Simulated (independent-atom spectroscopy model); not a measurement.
Calculated for a thin film: kinematic factor at the mean atomic weight, Rutherford cross section in the laboratory frame with L'Ecuyer screening, area = atoms × cross section. Energy loss, isotope splitting and nuclear resonances are left out, resolution is ideal, and atoms about as light as the ion give no peak. Conditions: 2 MeV ⁴He ions, scattering angle 160°.

Task: Which composition gives this spectrum?

```
energy (keV)  relative intensity
         442                0.55
        1534                90.1
        1791               100.0
```

In this model the signal per atom, relative to the largest, is 0.00550 for the peak at 442, 0.225 for the peak at 1534, 1.00 for the peak at 1791.

A. PrNiB₄
B. Pr₂Ni₅B₄
C. PrNi₄B
D. Pr₃Ni₁₃B₂

Result: C. Assignments: 442 B, 1534 Ni, 1791 Pr. Intensity over signal per atom gives B 0.55/0.00550 ≈ 100, Ni 90.1/0.225 ≈ 400, Pr 100.0/1.00 ≈ 100, in the ratio 1 : 4 : 1.
